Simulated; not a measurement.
AlN (rock salt), relaxed with PBEsol (plane waves, PAW): a = b = c = 4.045 Å, α = β = γ = 90.00°.

* **gap (eV)**: 4.55
* **ΔH_f (eV/atom)**: -1.36
* **B₀ by P(V) fit (GPa)**: 263
* **K_Hill (GPa)**: 263
* **G_Hill (GPa)**: 228
* **electron conductivity mass (mₑ)**: 0.39
* **Θ_D (K)**: 1210

The same phase is relaxed and computed with r²SCAN in the same code. What are the cell and these values now?

a = 4.038 Å, b = 4.038 Å, c = 4.038 Å, α = 90.00°, β = 90.00°, γ = 90.00°.

- gap (eV): 5.52
- ΔH_f (eV/atom): -1.46
- B₀ by P(V) fit (GPa): 276
- K_Hill (GPa): 276
- G_Hill (GPa): 240
- electron conductivity mass (mₑ): 0.39
- Θ_D (K): 1230

Not the usual ambient phase: AlN, rock salt. All cells were relaxed under the symmetry of their starts (and spin orders); stability against distortions was not tested throughout.

Potentials: the later of the program's two PAW sets.

The program is a plane-wave DFT code.

Formation energies count from the lowest solids of the elements computed at the same level, not from gases.
